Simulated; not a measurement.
Hypothetical arrangements of AlSiCN, wurtzite-type AlN/SiC superlattices stacked along c (A: two bilayers of each per period, B: four), each relaxed with PBEsol (plane waves, PAW):

A: P3m1
a = 3.126 Å, b = 3.126 Å, c = 9.973 Å, α = 90.00°, β = 90.00°, γ = 120.00°

```
atom  site  symmetry       x       y       z
----  ----  --------  ------  ------  ------
Al      1b       3m.  0.3333  0.6667  0.9958
N       1b       3m.  0.3333  0.6667  0.1975
Al      1c       3m.  0.6667  0.3333  0.2356
N       1c       3m.  0.6667  0.3333  0.4403
Si      1b       3m.  0.3333  0.6667  0.5039
C       1b       3m.  0.3333  0.6667  0.6850
Si      1c       3m.  0.6667  0.3333  0.7576
C       1c       3m.  0.6667  0.3333  0.9369
```

B: P3m1
a = 3.110 Å, b = 3.110 Å, c = 20.061 Å, α = 90.00°, β = 90.00°, γ = 120.00°

```csv
atom,site,symmetry,x,y,z
Al,1b,3m.,0.3333,0.6667,0.0021
N,1b,3m.,0.3333,0.6667,0.1001
Al,1c,3m.,0.6667,0.3333,0.1245
N,1c,3m.,0.6667,0.3333,0.2223
Al,1b,3m.,0.3333,0.6667,0.2466
N,1b,3m.,0.3333,0.6667,0.3446
Al,1c,3m.,0.6667,0.3333,0.3689
N,1c,3m.,0.6667,0.3333,0.4685
Si,1b,3m.,0.3333,0.6667,0.4991
C,1b,3m.,0.3333,0.6667,0.5905
Si,1c,3m.,0.6667,0.3333,0.6242
C,1c,3m.,0.6667,0.3333,0.7167
Si,1b,3m.,0.3333,0.6667,0.7502
C,1b,3m.,0.3333,0.6667,0.8427
Si,1c,3m.,0.6667,0.3333,0.8767
C,1c,3m.,0.6667,0.3333,0.9677
```

**Question.** Rank these by energy per atom at 0 K (lowest first), as PBEsol gives it.

**Answer.** B (+0 meV/atom), A (+123 meV/atom)

Both cells were built by geometry and are not known phases. All cells were relaxed under the symmetry of their starts (and spin orders); stability against distortions was not tested throughout.

Energies hold the estimated change up to a 700 eV cutoff; steps of a few meV lie near the error of the meshes.

Potentials: the earlier of the program's two PAW sets. The files were generated under PBE; for other functionals the program regenerates the frozen cores, and for LDA and PBEsol the local potential too.
